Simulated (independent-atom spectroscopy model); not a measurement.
# Electron backscattering and penetration of MnTlI₃

Material: MnTlI₃, density 5.845 g/cm³ (from a DFT-relaxed cell). Monte Carlo simulation with 6000 electron tracks, free-atom Dirac elastic cross sections and the Joy-Luo stopping power; no straggling, secondaries or channelling.

Beam tilt 0° from the normal.

```
beam (keV)  backscatter coefficient  mean exit energy / beam energy  depth holding 99 % of tracks (nm)  median deposition depth (nm)  radius holding 90 % of exits (nm)
         5                     0.40                            0.73                                200                            59                                100
         7                     0.42                            0.74                                330                            97                                170
        20                     0.42                            0.75                               1700                           490                                850
```

Run: 1.2 s of CPU time on 1 thread of Intel(R) Xeon(R) Processor @ 2.60GHz (shared host), peak memory 0.87 GiB.
